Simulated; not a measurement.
## Fields on a plane of Al (space group P6_3/mmc)

```yaml
crystal:
  lattice:
    - [2.82919, 0.00000, 0.00000]
    - [-1.41459, 2.45015, 0.00000]
    - [0.00000, 0.00000, 9.36797]
  atoms:
    - { symbol: Al, position: [0.00000, 0.00000, 0.00000] }
    - { symbol: Al, position: [0.00000, 0.00000, 0.50000] }
    - { symbol: Al, position: [0.33333, 0.66667, 0.25000] }
    - { symbol: Al, position: [0.66667, 0.33333, 0.75000] }
```

The slice is a (0001) plane (indices of the conventional cell) through the point (0.000, 0.000, 0.000) (fractional), spanned by u = [110] and v = [1 -1 0] in vectors of this cell: u (2.83 Å) and v (4.90 Å, at 90° to u). It covers one period; positions are fractions (u, v).

Atoms on it: Al at (0.00, 0.00); Al at (0.50, 0.50).

Method: PBEsol (plane waves to 420 eV, PAW, scalar-relativistic). k mesh 19×19×5. Inside the PAW spheres the values are not all-electron values, and peaks at nuclei hang on which shells count as valence. Al was relaxed with its symmetry unable to fall. The PAW data are the program's earlier set. This structure of Al comes from the Materials Project and wasn't matched to a measured cell, so whether it has been observed is unchecked; the measured ambient cells at hand have space group No. 225.

```
|  ..==##@@@@@@@@@@@@@@##==..|
|--==**%%@@@@@@@@@@@@@@%%**==|
|####%%@@@@@@@@@@@@@@@@@@%%##|
|@@@@@@@@@@@@@@%%@@@@@@@@@@@@|
|@@@@@@@@@@@@@@@@@@@@@@@@@@@@|
|@@@@@@@@@@@@@@@@@@@@@@@@@@@@|
|@@@@@@@@@@@@@@@@@@@@@@@@@@@@|
|%%@@@@@@@@@@@@@@@@@@@@@@@@@@|
|@@@@@@@@@@%%######%%@@@@@@@@|
|@@@@@@@@%%**==--==**%%@@@@@@|
|@@@@@@@@##==..  ..==##@@@@@@|
|@@@@@@@@**--      --**@@@@@@|
|@@@@@@@@##==..  ..==##@@@@@@|
|@@@@@@@@%%**==--==**%%@@@@@@|
|@@@@@@@@@@%%######%%@@@@@@@@|
|%%@@@@@@@@@@@@@@@@@@@@@@@@@@|
|@@@@@@@@@@@@@@@@@@@@@@@@@@@@|
|@@@@@@@@@@@@@@@@@@@@@@@@@@@@|
|@@@@@@@@@@@@@@@@@@@@@@@@@@@@|
|@@@@@@@@@@@@@@%%@@@@@@@@@@@@|
|####%%@@@@@@@@@@@@@@@@@@%%##|
|--==**%%@@@@@@@@@@@@@@%%**==|
|  ..==##@@@@@@@@@@@@@@##==..|
|    --**@@@@@@@@@@@@@@**--  |
```
Scale: ten equal steps from -1.27 (start of ' ') to -0.66 (end of '@'), in the order ' .:-=+*#%@'. Values: log₁₀ of the valence density in e/Å³. The map has 14 points along u (two characters each, u = 0 at the left) and 24 along v (v = 0 in the bottom row). The scale is logarithmic, as a density can span decades between atoms and voids.

```
|xxxxx16761xxxx|
|xxxxx37873xxxx|
|xxxx0589850xxx|
|xxx057999750xx|
|01357899987531|
|66777766677776|
|99875310135789|
|99750xxxxx0579|
|9850xxxxxxx058|
|873xxxxxxxxx37|
|761xxxxxxxxx16|
|760xxxxxxxxx06|
|761xxxxxxxxx16|
|873xxxxxxxxx37|
|9850xxxxxxx058|
|99750xxxxx0579|
|99875310135789|
|66777766677776|
|01357899987531|
|xxx057999750xx|
|xxxx0589850xxx|
|xxxxx37873xxxx|
|xxxxx16761xxxx|
|xxxxx06760xxxx|
```
Scale: ten equal steps from -3.47 (start of '0') to 4.70 (end of '9'), in the order '0123456789'. Values: electrostatic potential energy of an electron, from the cell's mean, in eV. The map has 14 points along u (one character each, u = 0 at the left) and 24 along v (v = 0 in the bottom row). Points within 1 Å of a nucleus are blanked (x), as the pseudised field means little there. The zero, the cell's mean, hangs on the PAW cores.

Density on the Al–Al line (2.83 Å) at its midpoint: 0.21 e/Å³
ELF at that point: 0.61
ELF maximum in the middle third of the Al–Al line: 0.63, 1.2 Å from Al
